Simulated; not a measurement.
Which arrangement of a defect in rocksalt MgO is lowest?

Calculated with an electronic-structure code (density functional theory, PAW, plane waves); no spin–orbit coupling unless a column names it. Supercell O32Mg32, charge 0, a = 8.429 Å, b = 8.429 Å, c = 8.429 Å, α = 90.00°, β = 90.00°, γ = 90.00°, the single k point (¼, ¼, ¼) without its symmetry partners. All starts hold the same atoms, so total energies compare directly. Each was relaxed with PBEsol in a fixed cell; other functionals are single points on PBEsol atoms.

Starts (places in fractions of the cell):
- start 1: Mg started on an O site and O started on a Mg site, 3.65 Å apart on the ideal sites at (0.250, 0.500, 0.500; 0.000, 0.250, 0.250)
- start 2: Mg started on an O site and O started on a Mg site, 2.11 Å apart on the ideal sites at (0.250, 0.500, 0.500; 0.000, 0.500, 0.500)

**Question.** Which start is likely to end lowest, and by about how much?

**Answer.** PBEsol: start 2, by 0.09 eV over the next; r²SCAN: start 2, by 0.08 eV over the next.

```csv
start,PBEsol energy above the lowest (eV),r²SCAN energy above the lowest (eV),"moment (μB; PBEsol, r²SCAN)",nearest atoms at the end (Å)
start 1,0.09,0.08,0 (no spin),"O 1.92, O 1.97, O 2.11, O 2.11"
start 2,0.00,0.00,0 (no spin),"O 1.93, O 2.12, O 2.12, O 2.18"
```

The functionals agree on the lowest. By r²SCAN the Boltzmann weight of the second against the lowest is about 0.4 at 1000 K, before site counts and vibrations. These cells hold the atoms of the perfect crystal, which lies lower still; ends that have partly healed gain by that. In start 1, start 2 an atom moved over 1.2 Å, so the end is another structure than the start's name says.

Nearest atoms count from the first placed atom, else from the first vacant site. Each end is a point of small forces, not tested as a minimum, and a lower structure may exist that no start reached.

Wall-clock times with 64 atoms in the input: r2SCAN single point (2 runs), 9.6 to 14 s each; PBEsol relaxation (2 runs), 54 s to 2.1 min each. They ran on one NVIDIA H100 GPU, with 2 threads of AMD EPYC 7R13. Launch command of the longest: `dft run in.yaml --threads 2 --pin off --max-ram 20900MiB --runs-dir r --events-out ev --progress --plain --backend cuda --devices 0, --max-vram 18GiB`. The times give a sense of scale, and aren't a controlled comparison. The hosts were shared, and the program was a development build.
